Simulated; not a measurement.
CsCl:
```
CELL_PARAMETERS angstrom
      0.00000     3.50329     3.50329
      3.50329     0.00000     3.50329
      3.50329     3.50329     0.00000
ATOMIC_POSITIONS crystal
  Cs 0.00000 0.00000 0.00000
  Cl 0.50000 0.50000 0.50000
```

Relaxed with r²SCAN. Special points in fractions of this cell's reciprocal vectors: Γ (0.000, 0.000, 0.000); X (0.500, 0.000, 0.500); U (0.625, 0.250, 0.625); K (0.375, 0.375, 0.750); L (0.500, 0.500, 0.500); W (0.500, 0.250, 0.750).

Question: List the band energies nearest the valence-band maximum at these points for r²SCAN (plane waves, PAW).

Answer: In eV from the valence-band maximum; about four levels below and three above (degenerate sets whole), none deeper than 8.9 eV; points with the same levels are listed once.

| k | below | above |
|---|---|---|
| Γ | -5.77 -5.77 -5.77 -0.02 -0.02 -0.02 | 5.48 7.58 7.58 7.58 |
| X | -5.93 -5.93 -0.01 0.00 0.00 | 5.92 8.11 9.57 |
| U | -5.88 -0.25 -0.17 -0.02 | 6.63 8.37 8.82 |
| L | -5.78 -5.78 -0.62 -0.36 -0.36 | 7.42 8.20 9.36 9.36 |
| W | -5.79 -0.39 -0.02 -0.02 | 7.30 7.30 8.81 |

Space group Fm-3m (rock salt). The workflow started from a Materials Project entry (that database holds measured and hypothetical structures alike); the Crystallography Open Database files this formula in space group No. 225, but the cells were not matched. It is not the phase usual at ambient conditions (space group No. 221). The cell was relaxed with r²SCAN under the symmetry of its start; its stability against distortions is not shown here. Spin–orbit coupling is left out wherever it is not named.

Potentials: the later of the program's two PAW sets.
